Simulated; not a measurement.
Si:
```
Si
1.0
    2.45692     0.00000     0.00000
   -1.22846     2.12775     0.00000
    0.00000     0.00000    26.00000
Si
1
Direct
  0.00000   0.00000   0.50000
```
Free-standing layer in the xy plane with vacuum along z and no interaction between images.

Relaxed with r²SCAN+D4.

Task: All from plane-wave PAW r²SCAN+D4, unless another level is named. Give the electronic character.

Result: metallic.

Task: Give the work function.

Result: 4.56 eV.

Space group P6/mmm (flat triangular-type). The layer was typed in or built on a layer type; whether it exists free-standing was not checked. It is flat by the symmetry kept. Symmetry was held in the r²SCAN+D4 relaxation; its stability against distortions is not shown here.

Potentials: the later of the program's two PAW sets.
